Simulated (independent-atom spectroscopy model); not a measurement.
## LuTiClO₃: electron backscattering and penetration

Material: LuTiClO₃, density 5.773 g/cm³ (from a DFT-relaxed cell). Monte Carlo simulation with 6000 electron tracks, free-atom Dirac elastic cross sections and the Joy-Luo stopping power; no straggling, secondaries or channelling.

Beam tilt 60° from the normal.

```tsv
beam (keV)	backscatter coefficient	mean exit energy / beam energy	depth holding 99 % of tracks (nm)	median deposition depth (nm)	radius holding 90 % of exits (nm)
2	0.48	0.72	42	9.3	26
15	0.52	0.78	920	240	560
50	0.56	0.81	6600	1800	3900
```

Run: 1.3 s of CPU time on 1 thread of Intel(R) Xeon(R) Processor @ 2.60GHz (shared host), peak memory 0.87 GiB.
